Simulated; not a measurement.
## AcS: competing structure types

All numbers are results of PBEsol, scalar-relativistic (spin polarisation where moments were expected) in a plane-wave PAW code at 600 eV, Gaussian smearing of 0.05 eV, not measurements.

7 relaxed cells of AcS are compared, each from another structure type and at zero pressure. Energies are at 0 K and, with meshes that differ between cells, good to about 5 meV/atom.

Q: Rank these starts by the energy of their relaxed cells, lowest first (meV/atom above the lowest).
A. PbO-type
B. antiNiAs
C. WC-type
D. rocksalt
E. NiAs-type
F. wurtzite
G. PtS-type

A: D (0), B (64), E (213), C (237), F (305), G (496), A (608).

| start | final group | ΔE (meV/atom) | V (Å³/atom) | gap (eV) | B0 (GPa) | unlike neighbours of Ac | their mean distance (Å) |
| --- | --- | --- | --- | --- | --- | --- | --- |
| rocksalt | Fm-3m | 0 | 27.20 | metal | 83 | 6 | 3.01 |
| antiNiAs | P6_3/mmc | 64 | 27.55 | metal | 76 | 6 | 3.02 |
| NiAs-type | P6_3/mmc | 213 | 27.86 | metal | 72 | 6 | 3.04 |
| WC-type | P-6m2 | 237 | 27.73 | metal | 67 | 6 | 3.05 |
| wurtzite | P6_3/mmc | 305 | 33.25 | metal | 61 | 5 | 2.95 |
| PtS-type | P4_2/mmc | 496 | 37.22 | metal | 45 | 4 | 2.91 |
| PbO-type¶ | P4/nmm | 608 | 40.94 | metal | – | 4 | 2.88 |

Unlike neighbours are counted within 20 % of the shortest unlike distance from the first Ac site.

The lowest is the rocksalt start (final group Fm-3m), 64 meV/atom under the antiNiAs start (final group P6_3/mmc); for scale, kT at 300 K is 26 meV. The bonds lengthen as the coordination of Ac rises (2.91 Å with 4 neighbours, 2.95 Å with 5 neighbours, 3.03 Å with 6 neighbours, a mean of 4 cells; cells marked ¶ left out), since the same electrons are shared among more bonds, and yet the volume falls (37.2, 33.2, 27.6 Å³/atom), because higher coordination packs the atoms more densely. Some starts (wurtzite to h-MgO-type) relaxed away from their type, so their rows describe the final cell.

The candidates were built on structure types; other structures may lie lower still. ¶ A cell of separate layers, chains or molecules: without a dispersion correction their spacing is ill-determined, and with it the volume and the energy against dense forms. The heavy elements are treated without spin–orbit coupling. The PAW datasets are PBE ones.

All runs used the PAW datasets of the set soft_2.

Wall time of the runs with 2 to 4 atoms in the input, where recorded: PBEsol single point (11 runs), 2.4 to 54 s each; PBEsol fixed-volume relaxation (17 runs), 5.1 to 30 s each. They ran on 4 threads of Arm Neoverse N1 or Intel Xeon Platinum 8375C (Ice Lake), where recorded. Launch command of the longest: `dft run input.yaml --threads 4 --pin off --max-ram 4096MiB --backend cpu --events-out ev --progress --plain --runs-dir out`. The times give a sense of scale, and aren't a controlled comparison. Some hosts were shared, so the times are rough. The program was a development build.
